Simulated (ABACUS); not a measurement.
Worked example: self-consistent single point of 3 x 3 x 1 supercell of SiC (SiC, 72 atoms in the cell; host: space group no. 186; from Materials Project mp-11714) in ABACUS.

Level of theory: LDA (PW92), numerical atomic orbitals SZP (confined pseudo-atomic orbitals with Gaussian additions; energy shift 0.01 Ry), PseudoDojo 0.4 standard norm-conserving LDA (tails mended) pseudopotentials (ABACUS 3.10.1).

```
CELL_PARAMETERS angstrom
      9.22707     0.00000     0.00000
     -4.61353     7.99088     0.00000
      0.00000     0.00000    10.07065
ATOMIC_POSITIONS crystal
  Si 0.22222 0.11111 0.93784
  Si 0.22222 0.44444 0.93784
  Si 0.22222 0.77778 0.93784
  Si 0.55556 0.11111 0.93784
  Si 0.55556 0.44444 0.93784
  Si 0.55556 0.77778 0.93784
  Si 0.88889 0.11111 0.93784
  Si 0.88889 0.44444 0.93784
  Si 0.88889 0.77778 0.93784
  Si 0.11111 0.22222 0.43784
  Si 0.11111 0.55556 0.43784
  Si 0.11111 0.88889 0.43784
  Si 0.44444 0.22222 0.43784
  Si 0.44444 0.55556 0.43784
  Si 0.44444 0.88889 0.43784
  Si 0.77778 0.22222 0.43784
  Si 0.77778 0.55556 0.43784
  Si 0.77778 0.88889 0.43784
  Si 0.00000 0.00000 0.68789
  Si 0.00000 0.33333 0.68789
  Si 0.00000 0.66667 0.68789
  Si 0.33333 0.00000 0.68789
  Si 0.33333 0.33333 0.68789
  Si 0.33333 0.66667 0.68789
  Si 0.66667 0.00000 0.68789
  Si 0.66667 0.33333 0.68789
  Si 0.66667 0.66667 0.68789
  Si 0.00000 0.00000 0.18789
  Si 0.00000 0.33333 0.18789
  Si 0.00000 0.66667 0.18789
  Si 0.33333 0.00000 0.18789
  Si 0.33333 0.33333 0.18789
  Si 0.33333 0.66667 0.18789
  Si 0.66667 0.00000 0.18789
  Si 0.66667 0.33333 0.18789
  Si 0.66667 0.66667 0.18789
  C  0.22222 0.11111 0.74980
  C  0.22222 0.44444 0.74980
  C  0.22222 0.77778 0.74980
  C  0.55556 0.11111 0.74980
  C  0.55556 0.44444 0.74980
  C  0.55556 0.77778 0.74980
  C  0.88889 0.11111 0.74980
  C  0.88889 0.44444 0.74980
  C  0.88889 0.77778 0.74980
  C  0.11111 0.22222 0.24980
  C  0.11111 0.55556 0.24980
  C  0.11111 0.88889 0.24980
  C  0.44444 0.22222 0.24980
  C  0.44444 0.55556 0.24980
  C  0.44444 0.88889 0.24980
  C  0.77778 0.22222 0.24980
  C  0.77778 0.55556 0.24980
  C  0.77778 0.88889 0.24980
  C  0.00000 0.00000 0.50046
  C  0.00000 0.33333 0.50046
  C  0.00000 0.66667 0.50046
  C  0.33333 0.00000 0.50046
  C  0.33333 0.33333 0.50046
  C  0.33333 0.66667 0.50046
  C  0.66667 0.00000 0.50046
  C  0.66667 0.33333 0.50046
  C  0.66667 0.66667 0.50046
  C  0.00000 0.00000 0.00046
  C  0.00000 0.33333 0.00046
  C  0.00000 0.66667 0.00046
  C  0.33333 0.00000 0.00046
  C  0.33333 0.33333 0.00046
  C  0.33333 0.66667 0.00046
  C  0.66667 0.00000 0.00046
  C  0.66667 0.33333 0.00046
  C  0.66667 0.66667 0.00046
```

Reference input (self-consistent single point, DFT, LDA (PW92), numerical atomic orbitals DZP (confined pseudo-atomic orbitals with Gaussian additions; energy shift 0.01 Ry), PseudoDojo 0.4 standard norm-conserving LDA (tails mended) pseudopotentials): basis = DZP numerical atomic orbitals, energy shift 0.01 Ry; KPT = Gamma 2 2 2 0 0 0; basis_type = lcao; dft_functional = PWLDA; ecutwfc = 100 Ry; smearing_method = gaussian; smearing_sigma = 0.00146997 Ry; potentials = PseudoDojo 0.4 standard norm-conserving LDA (tails mended); symmetry = 1; ks_solver = genelpa; scf_nmax = 100; scf_thr = 1.0e-07. This run's input differs from it in these lines:

```diff
@@ -26,4 +26,4 @@
 NUMERICAL_ORBITAL
-Si_lda_6.9au_2s2p1d.orb
-C_lda_5.5au_2s2p1d.orb
+Si_lda_6.9au_1s1p1d.orb
+C_lda_5.5au_1s1p1d.orb
```

Output, abridged:

```
 SELF-CONSISTENT
 -------------------------------------------

                  longest orb rcut (Bohr) = 6.9
   longest nonlocal projector rcut (Bohr) = 1.94
                     search radius (Bohr) = 17.7

                          real space grid = [ 120, 120, 125 ]

                                 init_chg = atomic

 LCAO ALGORITHM --------------- ION=   1  ELEC=   1--------------------------------

 Density error is 0.253059953566
 E_KohnSham     -735.4805901476      -10006.7267944096
 E_Fermi        0.6943197498         9.4467048315

 LCAO ALGORITHM --------------- ION=   1  ELEC=   2--------------------------------

   [... lines left out ...]

   [... 6 blocks of this kind left out ...]

 LCAO ALGORITHM --------------- ION=   1  ELEC=   9--------------------------------

 Density error is 1.20876837085e-07
 E_KohnSham     -739.6284273455      -10063.1610146774
 E_Fermi        0.7210450582         9.8103213069

 LCAO ALGORITHM --------------- ION=   1  ELEC=  10--------------------------------

 Density error is 1.90225057173e-08
 E_KohnSham     -739.6284273455      -10063.1610146772
 E_KS(sigma->0) -739.6284273455      -10063.1610146772
 E_entropy(-TS) -0.0000000000        -0.0000000000
 E_Fermi        0.7210450716         9.8103214880
 charge density convergence is achieved
 final etot is -10063.161015 eV
 EFERMI = 9.810321488 eV

 STATE ENERGY(eV) AND OCCUPATIONS    NSPIN == 1
   [... 170 lines left out ...]

 TOTAL-FORCE (eV/Angstrom)
                       Si1         0.0000293198         0.0000202447        -0.0109787912
                       Si2         0.0000201205         0.0001391641        -0.0109544395
                       Si3         0.0000348941        -0.0000532782        -0.0109761268
                       Si4        -0.0001100074        -0.0000468794        -0.0109646205
                       Si5        -0.0001192105         0.0000720411        -0.0109402687
   [... 27 lines left out ...]
                      Si33         0.0000223888        -0.0000212857        -0.0105899278
   [... lines left out ...]
   [... 33 lines left out ...]

 TOTAL-STRESS (KBAR)
        69.7362696251        -0.0017491483        -0.0000102576
        -0.0017491483        69.7336708371        -0.0000125992
        -0.0000102576        -0.0000125992        64.1345279932
 TOTAL-PRESSURE: 67.868156 KBAR

 --------------------------------------------
 !FINAL_ETOT_IS -10063.1610146772309236 eV
 --------------------------------------------
```

The run converged in 10 iterations. Against the reference run the free energy rises by 426 meV/atom, the pressure goes from -2.62 to 6.79 GPa, the largest force goes from 0.044 to 0.018 eV/Å and the gap on the mesh goes from 2.169 to 2.340 eV.

The atom-centred basis is finite, which shifts total energies, pressures, gaps and forces against plane waves. A single-zeta basis is rough, for pressures and forces above all. This run is one point of a test of settings, so its values need not be converged; read them against the reference run alone. The structure comes from a collection of computed structures, made at another level of theory; the collection holds predicted forms beside known ones. The cell is neutral and was run without spin polarisation; atoms start from ideal sites unless a change or a relaxation is shown.

Cost on one core: roughly 5 core-minutes.

The atomic orbitals were generated for these runs; they are not ABACUS's published sets and were checked against plane waves on a few crystals only.

“Tails mended”: in these copies of the files the far tail of each local potential was reset to the Coulomb form.
